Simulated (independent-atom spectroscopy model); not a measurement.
**Electron backscattering and penetration of AlN**

Material: AlN, density 3.26 g/cm³ (nominal value). Simulated by single-scattering Monte Carlo in a thick homogeneous target (6000 tracks per energy, so values carry statistical noise): Dirac partial-wave elastic cross sections of free atoms and continuous slowing down by the Joy-Luo formula, without straggling or secondary electrons. Tracks are followed down to 3 % of the beam energy or 100 eV, whichever is larger.

Input settings:

```yaml
task: "sem"
elements: ["Al", "N"]
counts: [1, 1]
density: 3.26   # g/cm^3
beam_energy: [3, 10, 15]   # keV
tilt: 60   # deg
```

Beam tilt 60° from the normal.

| beam (keV) | backscatter coefficient | mean exit energy / beam energy | depth holding 99 % of tracks (nm) | median deposition depth (nm) | radius holding 90 % of exits (nm) |
| --- | --- | --- | --- | --- | --- |
| 3 | 0.34 | 0.67 | 94 | 25 | 71 |
| 10 | 0.34 | 0.68 | 720 | 200 | 540 |
| 15 | 0.33 | 0.69 | 1500 | 400 | 1100 |

Run: 0.76 s of CPU time on 1 thread of Intel(R) Xeon(R) Processor @ 2.60GHz (shared host), peak memory 0.87 GiB.
